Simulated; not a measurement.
Method: PBEsol, scalar-relativistic; no spin polarisation; PAW, 600 eV, Γ-centred 6×6×6 mesh, 0.05 eV Gaussian smearing. The datasets are the program's generated set soft_2.

A compound XTe has these computed properties.

```yaml
Space_group: P-6m2 (No. 187)
Conventional_cell: a = 4.845 Å, b = 4.845 Å, c = 4.453 Å, α = 90.00°, β = 90.00°, γ = 120.00°
Volume: 45.26 Å³/atom
Band_gap: 1.45 eV
Smallest_direct_gap: 1.45 eV
Formation_energy_from_the_elements_0_K_uncorrected: -1.55 eV/atom
Bulk_modulus_Birch–Murnaghan: 28 GPa
Shear_modulus_Hill: 12.8 GPa
Young's_modulus: 33 GPa
Poisson's_ratio: 0.30
Elastically_stable: yes
```

Sites: X on 1a, Te on 1f.

**Question.** Which element is X?
A. Ra
B. Th
C. Fr
D. Ac

**Answer.** A. X is Ra, so the compound is RaTe.

This is a trial structure: the heavier alkaline earths' oxides and chalcogenides take the rock-salt structure.

Semilocal functionals underestimate band gaps, commonly by a third or more. These numbers lack spin–orbit coupling.

Wall times with 2 atoms in the input, where recorded: PBEsol fixed-volume relaxation (4 runs), 6 to 9.4 s each; PBEsol single point, 17 s; PBEsol elastic-constant run, 59 s. They ran on 4 threads of Arm Neoverse V1. This isn't a like-for-like benchmark. The hosts were shared with other jobs. The program was a development build.
